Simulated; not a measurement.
Zr:
Space group P6/mmm (No. 191); a = 4.972 Å, b = 4.972 Å, c = 3.109 Å, α = 90.00°, β = 90.00°, γ = 120.00°

```csv
atom,site,symmetry,x,y,z
Zr,1b,6/mmm,0.0000,0.0000,0.5000
Zr,2c,-6m2,0.3333,0.6667,0.0000
```

Relaxed with PBE+D3(BJ).

Task: Which orbitals make up the states near the Fermi level in PBE+D3(BJ) in a plane-wave PAW code?

Result: Within 0.5 eV of the Fermi level: Zr 4d 89 %, Zr 5s 6 %. Projections are on Löwdin-orthogonalised atomic valence shells; empty p or d shells of many metals are not among them.

Task: Tabulate the density of states.

Result: States/eV per cell of 3 atoms, in 0.25 eV bins, energy from the Fermi level.

| E (eV) | total | Zr 4d | Zr 5s | Zr 4p |
|---|---|---|---|---|
| -5.70 | 0.00 | 0.00 | 0.00 | 0.00 |
| -5.45 | 0.07 | 0.00 | 0.07 | 0.00 |
| -5.20 | 0.16 | 0.00 | 0.14 | 0.00 |
| -4.95 | 0.22 | 0.00 | 0.19 | 0.00 |
| -4.70 | 0.28 | 0.01 | 0.24 | 0.01 |
| -4.45 | 0.34 | 0.01 | 0.29 | 0.01 |
| -4.20 | 0.41 | 0.02 | 0.35 | 0.01 |
| -3.95 | 0.49 | 0.05 | 0.41 | 0.02 |
| -3.70 | 0.63 | 0.09 | 0.49 | 0.02 |
| -3.45 | 0.91 | 0.24 | 0.61 | 0.03 |
| -3.20 | 0.88 | 0.29 | 0.53 | 0.03 |
| -2.95 | 2.76 | 1.69 | 0.97 | 0.05 |
| -2.70 | 3.20 | 2.23 | 0.86 | 0.05 |
| -2.45 | 3.21 | 2.55 | 0.57 | 0.05 |
| -2.20 | 3.84 | 3.07 | 0.66 | 0.07 |
| -1.95 | 3.46 | 2.98 | 0.37 | 0.06 |
| -1.70 | 4.24 | 3.74 | 0.37 | 0.08 |
| -1.45 | 4.28 | 3.91 | 0.24 | 0.07 |
| -1.20 | 3.31 | 3.05 | 0.14 | 0.05 |
| -0.95 | 3.85 | 3.54 | 0.14 | 0.07 |
| -0.70 | 4.77 | 4.29 | 0.21 | 0.09 |
| -0.45 | 4.03 | 3.58 | 0.20 | 0.07 |
| -0.20 | 1.83 | 1.62 | 0.11 | 0.02 |
| 0.05 | 3.30 | 2.95 | 0.21 | 0.04 |
| 0.30 | 4.08 | 3.64 | 0.28 | 0.04 |
| 0.55 | 3.51 | 3.13 | 0.23 | 0.03 |
| 0.80 | 3.45 | 3.05 | 0.24 | 0.03 |
| 1.05 | 4.53 | 3.99 | 0.24 | 0.04 |
| 1.30 | 6.68 | 6.01 | 0.24 | 0.06 |
| 1.55 | 5.69 | 5.08 | 0.20 | 0.06 |
| 1.80 | 3.33 | 3.03 | 0.14 | 0.02 |
| 2.05 | 3.01 | 2.77 | 0.12 | 0.01 |

This is a known high-pressure phase of the composition, computed here at zero pressure and temperature. Symmetry was held in the PBE+D3(BJ) relaxation; whether a distortion lowers the energy is not shown. The run is not spin-polarised. The pairwise dispersion correction was not fitted to metals. Axis ratios of metals converge slowly with the k-mesh, so a and c are less sure than the volume. Spin–orbit coupling is left out wherever it is not named.

Potentials: the earlier of the program's two PAW sets.
